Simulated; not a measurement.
The start is a generated cell, C placed in the lonsdaleite structure type. The structure is fully relaxed (lattice and positions, P = 0) with r2SCAN (plane waves to 500 eV, PAW, scalar-relativistic). The first steps use a coarse 10×10×6 k-mesh.

Initial structure:
```yaml
crystal:
  lattice:
    - [2.50800, 0.00000, 0.00000]
    - [-1.25400, 2.17199, 0.00000]
    - [0.00000, 0.00000, 4.18300]
  atoms:
    - { symbol: C, position: [0.33333, 0.66667, 0.05995] }
    - { symbol: C, position: [0.66667, 0.33333, 0.55995] }
    - { symbol: C, position: [0.66667, 0.33333, 0.94005] }
    - { symbol: C, position: [0.33333, 0.66667, 0.44005] }
```

```yaml
initial_pressure: "-2.6 GPa (negative: the cell is under tension)"
largest_initial_force: 0.81 eV/Å, on C1, C2, C3, C4 (atoms numbered as listed)
outcome: The space group stays P6₃/mmc (No. 194) (the run could not lower it); the end is AFLOW prototype A_hP4_194_f (as in C), with 4 atoms in the primitive cell
energy_released: 5 meV/atom
volume_change: -0.7 %, from 5.70 to 5.66 Å³/atom
Shortest distances (start → end): "The closest pairs of elements (up to four, under 3.6 Å), start → end: C–C 1.53 → 1.54 Å"
band_gap_at_the_end: 3.60 eV, indirect (valence top at Γ, conduction bottom at K) (no spin-orbit coupling)
optimiser_moves: 4
```

Final values are on a 15×15×8 k-mesh of the relaxed cell. No spin polarisation in the result.

The run could not lose the symmetry of its start; a randomly shaken copy of 8 atoms returns to this structure.
